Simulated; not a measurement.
MoS2, a slab of three layers with vacuum between its periodic images (space group P-6m2)

```yaml
crystal:
  lattice:
    - [3.12150, 0.00000, 0.00000]
    - [-1.56075, 2.70330, 0.00000]
    - [0.00000, 0.00000, 27.64768]
  atoms:
    - { symbol: Mo, position: [0.33333, 0.66667, 0.00000] }
    - { symbol: Mo, position: [0.66667, 0.33333, 0.78171] }
    - { symbol: Mo, position: [0.66667, 0.33333, 0.21829] }
    - { symbol: S, position: [0.66667, 0.33333, 0.05622] }
    - { symbol: S, position: [0.66667, 0.33333, 0.94378] }
    - { symbol: S, position: [0.33333, 0.66667, 0.83795] }
    - { symbol: S, position: [0.33333, 0.66667, 0.16205] }
    - { symbol: S, position: [0.33333, 0.66667, 0.27442] }
    - { symbol: S, position: [0.33333, 0.66667, 0.72558] }
```

The atoms are displaced by Q × the pattern below (from a DFPT mode at Γ, largest move 1; Q in Å), at fixed cell.

```tsv
atom	x	y	z
Mo2	0.000	0.000	0.011
Mo3	0.000	0.000	-0.011
S4	0.000	0.000	1.000
S5	0.000	0.000	-1.000
S6	0.000	0.000	-0.707
S7	0.000	0.000	0.707
S8	0.000	0.000	-0.679
S9	0.000	0.000	0.679
```

Atoms not listed stay in place.

Method: LDA (plane waves to 420 eV, PAW, scalar-relativistic). k mesh 12×12×2 (Γ-centred), Fermi-Dirac smearing 0.05 eV. The energy includes the smearing's −TS. MoS2 is run without spin polarisation. MoS2 was relaxed with its symmetry unable to fall. This structure of MoS2 comes from the Materials Project and wasn't matched to a measured cell, so whether it has been observed is unchecked; the measured ambient cells at hand are of bulk MoS2, with space group No. 194. ΔE is measured from the undisplaced structure.

```json
[
 {"Q (Å)": "-0.1000", "ΔE (meV/cell)": "396"},
 {"Q (Å)": "-0.0833", "ΔE (meV/cell)": "274"},
 {"Q (Å)": "-0.0667", "ΔE (meV/cell)": "175"},
 {"Q (Å)": "-0.0500", "ΔE (meV/cell)": "98"},
 {"Q (Å)": "-0.0333", "ΔE (meV/cell)": "43"},
 {"Q (Å)": "-0.0167", "ΔE (meV/cell)": "11"},
 {"Q (Å)": "0.0000", "ΔE (meV/cell)": "0"},
 {"Q (Å)": "0.0167", "ΔE (meV/cell)": "11"},
 {"Q (Å)": "0.0333", "ΔE (meV/cell)": "43"},
 {"Q (Å)": "0.0500", "ΔE (meV/cell)": "97"},
 {"Q (Å)": "0.0667", "ΔE (meV/cell)": "171"},
 {"Q (Å)": "0.0833", "ΔE (meV/cell)": "withheld"},
 {"Q (Å)": "0.1000", "ΔE (meV/cell)": "384"}
]
```

Task: Fit a polynomial form (powers 2, 3, 4) to the given rows and predict ΔE at Q = 0.0833.

Result: Least squares on the 12 given rows: ΔE = (38880)·Q² + (-6060)·Q³ + (12420)·Q⁴, in meV/cell with Q in Å; root-mean-square residual 0.2 meV/cell. At 0.0833 the fit gives 267 meV/cell; the calculation gives 267 meV/cell, the same to the digits shown. The quadratic term alone would give 270 meV/cell.

(A displaced cell: forces are minus the slopes of the energy, force constants its curvatures, and phonons follow from these.)
